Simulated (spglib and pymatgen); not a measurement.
BiClO: a form to analyse

Space group P4/nmm, origin choice 1 (No. 129); a = b = 3.893 Å, c = 7.493 Å, α = β = γ = 90.00°

```
atom  site  symmetry       x       y       z
----  ----  --------  ------  ------  ------
Bi      2c       4mm  0.5000  0.0000  0.1677
Cl      2c       4mm  0.0000  0.5000  0.3464
O       2a      -4m2  0.0000  0.0000  0.0000
```

List the spots of the zero-order Laue zone for the beam along [112].

one of each Friedel pair, out to 0.85 1/Å (kinematic intensities, thin crystal, no double diffraction; above 0.5 % of the strongest):

| hkl | g (1/Å) | d (Å) | I (%) |
|---|---|---|---|
| 1 -1 0 | 0.363 | 2.753 | 100 |
| 2 0 -1 | 0.531 | 1.884 | 8.5 |
| 0 2 -1 | 0.531 | 1.884 | 8.5 |
| 2 -2 0 | 0.726 | 1.377 | 49 |
| 2 2 -2 | 0.774 | 1.292 | 3.6 |
| 3 1 -2 | 0.855 | 1.170 | 9.5 |
| 1 3 -2 | 0.855 | 1.170 | 9.5 |

The structure is the DFT-relaxed one (GGA, GGA+U or r2SCAN) of Materials Project entry mp-22939. By spglib and pymatgen, symprec 0.01 Å.
